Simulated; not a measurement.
In r²SCAN in a plane-wave PAW code, AlN in the rock salt structure (Fm-3m) relaxes to a = 4.038 Å. Al has 6 nearest neighbours from 2.02 Å (octahedral); N has 6 nearest neighbours from 2.02 Å (octahedral). Against the elements it lies at -140 kJ/mol of atoms, with no fitted shifts.

The Kohn–Sham gap is 5.52 eV (indirect). The valence maximum lies at Γ and the conduction minimum at X (3 equivalent valleys). Electrons at the band edge weigh 0.34, 0.34, 0.57 mₑ (principal values).

An equation-of-state fit gives a bulk modulus of 276 GPa. The relaxed-ion elastic constants in GPa are C11 = 467, C12 = 181, C44 = 339. The elastic constants imply a Debye temperature near 1230 K.

This is a known high-pressure phase of the composition, computed here at zero pressure and temperature. The cell was relaxed with r²SCAN under the symmetry of its start; whether a distortion lowers the energy is not shown. The references are the lowest solids computed at this level, not always the standard phases (solids in place of the gases).

Potentials: the later of the program's two PAW sets.
